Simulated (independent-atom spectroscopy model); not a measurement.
## X-ray reflectivity of IrO₂ / Al₂O₃

Simulated: specular X-ray reflectivity by Parratt recursion with Névot-Croce roughness and Henke factors; no beam divergence or background; θ is the grazing angle of incidence, not 2θ. Photon energy 17479.3 eV; layers from the top.

```tsv
layer	density (g/cm³)	thickness (nm)	roughness of its top (nm)
IrO₂	9.96	4.99	0.89
Al₂O₃	3.95	substrate	0.63
```

(θ (°), log₁₀ R): (0.100, -0.05), (0.150, -0.34), (0.200, -0.71), (0.250, -1.12), (0.300, -1.61), (0.350, -2.21), (0.400, -3.03), (0.450, -4.39), (0.500, -3.87), (0.550, -3.65), (0.600, -3.72), (0.650, -3.97), (0.700, -4.35), (0.750, -4.89), (0.800, -5.63), (0.850, -6.08), (0.900, -5.91), (0.950, -5.89), (1.000, -6.04), (1.050, -6.30), (1.100, -6.64), (1.150, -7.02), (1.200, -7.37), (1.250, -7.65), (1.300, -7.87), (1.350, -8.11), (1.400, -8.37), (1.450, -8.67), (1.500, -8.99)

The reflectivity stays below one half from 0.15° on. Away from its ends the grid shows 2 minima deeper than 0.02 in log₁₀ R, and log₁₀ R is -9.0 at 1.5°.
